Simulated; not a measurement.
A: hypothetical BeS (space group P4/nmm), a = b = 3.4521 Å, c = 5.6208 Å, α = β = γ = 90.00°
B: Ni2P (space group P-62m), a = 5.8048 Å, b = 5.8048 Å, c = 3.3184 Å, α = 90.00°, β = 90.00°, γ = 120.00°
C: SbO₂ (space group C2/c), a = 12.0671 Å, b = 4.8698 Å, c = 5.4074 Å, α = 90.00°, β = 104.72°, γ = 90.00°

Scan: energy against volume (even scaling of the relaxed cell, symmetry kept). One method and one kind of scan serve all of them; meshes and ranges differ. All were relaxed with their symmetry unable to fall. BeS was placed on the given prototype; in this space group it isn't among the measured cells at hand, so it is a hypothetical phase, unless it forms under other conditions; the measured ambient cells at hand have space group No. 216. Ni2P is run without spin polarisation. Spin-orbit coupling is left out. The relaxation of BeS began in Pnma and ended in this group. This is one of several known forms of SbO2; the measured ambient cells at hand have space group No. 33.

Rank these by bulk modulus at fixed cell shape (fitted) (lowest first), as PBEsol (plane waves to 420 eV, PAW, scalar-relativistic) gives it.

A (33.6 GPa), C (103 GPa), B (220 GPa)

(Under strain, the slope of the energy per volume gives the stress and its curvature an elastic modulus.)
